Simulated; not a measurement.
One crystal and one scan (energy against volume) at two levels, PBE-D3(BJ) (plane waves to 420 eV, PAW, scalar-relativistic) and r2SCAN+rVV10 (plane waves to 500 eV, PAW, scalar-relativistic), each from its own relaxed cell and on its own mesh. The cell shown is that of PBE-D3(BJ).

hypothetical CeO2 (CdI2 type)

```
CeO2
1.0
    3.60115     0.00000     0.00000
   -1.80058     3.11869     0.00000
    0.00000     0.00000     4.52549
Ce O
1 2
Direct
  0.00000   0.00000   0.00000
  0.33333   0.66667   0.20034
  0.66667   0.33333   0.79966
```

E(V) scan at fixed shape, V₀ the volume above. The atoms relax within the cell's symmetry.

E stands for the smeared free energy. CeO2 is run without spin polarisation. CeO2 was placed on the CdI2 prototype; in this space group it isn't among the measured cells at hand, so it is a hypothetical phase, unless it forms under other conditions; the measured ambient cells at hand have space group No. 225. CeO2 was relaxed with its symmetry unable to fall. The filling of the f shell was not checked against other fillings, so treat energies with care. With the shape held, the modulus is that of even scaling; a crystal free to change shape is softer. Percentages come from the unrounded values. Both scans cover V/V₀ from 0.940 to 1.060.

```
quantity                                                                     PBE-D3(BJ)  r2SCAN+rVV10  PBE-D3(BJ) − r2SCAN+rVV10
---------------------------------------------------------------------------  ----------  ------------  -------------------------
Lattice constant a (Å)                                                            3.601         3.594            +0.007 (+0.2 %)
Lattice constant c (Å)                                                            4.525         4.410            +0.115 (+2.6 %)
Relaxed volume (Å³/atom)                                                          16.94         16.44             +0.50 (+3.0 %)
Pressure at the smallest volume (GPa)                                              6.05          6.71             -0.66 (-9.9 %)
Energy cost of the largest compression (meV/atom)                                  18.3          19.7                -1.4 (-7 %)
Energy cost of the largest expansion (meV/atom)                                    15.2          16.3                -1.1 (-7 %)
Bulk modulus at fixed cell shape B₀ (third-order Birch-Murnaghan fit) (GPa)        87.3          96.7              -9.4 (-9.7 %)
Pressure derivative B₀′ (fit)                                                       3.7           3.7                        0.0
Pressure for 5 % compression (fit) (GPa)                                            4.9           5.5               -0.6 (-10 %)
```

PBE-D3(BJ) gives the higher value for: lattice constant a; lattice constant c; relaxed volume. PBE-D3(BJ) gives the lower value for: pressure at the smallest volume; energy cost of the largest compression; energy cost of the largest expansion; bulk modulus at fixed cell shape B₀; pressure for 5 % compression. They agree on: pressure derivative B₀′ (within 1.5 %).

ΔE (meV/atom), each from the relaxed starting cell of its own level:

```json
[
 {"V/V₀": "0.940", "PBE-D3(BJ)": "18.3", "r2SCAN+rVV10": "19.7"},
 {"V/V₀": "0.952", "PBE-D3(BJ)": "11.5", "r2SCAN+rVV10": "12.4"},
 {"V/V₀": "0.964", "PBE-D3(BJ)": "6.3", "r2SCAN+rVV10": "6.8"},
 {"V/V₀": "0.976", "PBE-D3(BJ)": "2.8", "r2SCAN+rVV10": "3.0"},
 {"V/V₀": "0.988", "PBE-D3(BJ)": "0.7", "r2SCAN+rVV10": "0.7"},
 {"V/V₀": "1.000", "PBE-D3(BJ)": "0.0", "r2SCAN+rVV10": "0.0"},
 {"V/V₀": "1.012", "PBE-D3(BJ)": "0.6", "r2SCAN+rVV10": "0.7"},
 {"V/V₀": "1.024", "PBE-D3(BJ)": "2.6", "r2SCAN+rVV10": "2.8"},
 {"V/V₀": "1.036", "PBE-D3(BJ)": "5.7", "r2SCAN+rVV10": "6.1"},
 {"V/V₀": "1.048", "PBE-D3(BJ)": "9.9", "r2SCAN+rVV10": "10.6"},
 {"V/V₀": "1.060", "PBE-D3(BJ)": "15.2", "r2SCAN+rVV10": "16.3"}
]
```

(A scan under strain: stresses follow from slopes of the energy per volume, elastic moduli from its curvatures.)
